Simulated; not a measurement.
NbN:
```
CELL_PARAMETERS angstrom
      0.00000     2.20574     2.20574
      2.20574     0.00000     2.20574
      2.20574     2.20574     0.00000
ATOMIC_POSITIONS crystal
  N  0.00000 0.00000 0.00000
  Nb 0.50000 0.50000 0.50000
```

Relaxed with r²SCAN. Special points in fractions of this cell's reciprocal vectors: Γ (0.000, 0.000, 0.000); X (0.500, 0.000, 0.500); U (0.625, 0.250, 0.625); K (0.375, 0.375, 0.750); L (0.500, 0.500, 0.500); W (0.500, 0.250, 0.750).

Q: List the band energies nearest the Fermi level at these points for the unnamed program at the r²SCAN level (PAW).

A: In eV from the Fermi level; about four levels below and three above (degenerate sets whole), none deeper than 8.9 eV; … stands for higher levels left out; points with the same levels are listed once.

```json
[
 {"k": "Γ", "below": "-3.63 -3.63 -3.63 -2.05 -2.05 -2.05", "above": "…"},
 {"k": "X", "below": "-6.08 -5.08 -4.31 -4.31", "above": "1.68 2.74 2.74"},
 {"k": "U", "below": "-7.10 -6.30 -5.95 -1.95", "above": "1.96 2.16 4.15"},
 {"k": "L", "below": "-7.39 -7.39", "above": "1.46 1.46 2.01"},
 {"k": "W", "below": "-6.31 -6.31 -0.13 -0.13", "above": "2.75 3.50 …"}
]
```

Space group Fm-3m (rock salt). The cell was relaxed with r²SCAN under the symmetry of its start; of distortions, only those at the zone centre were tested. No spin polarisation was allowed. Scalar-relativistic: spin–orbit coupling is off unless named, which matters more the heavier the elements.

Potentials: the later of the program's two PAW sets.
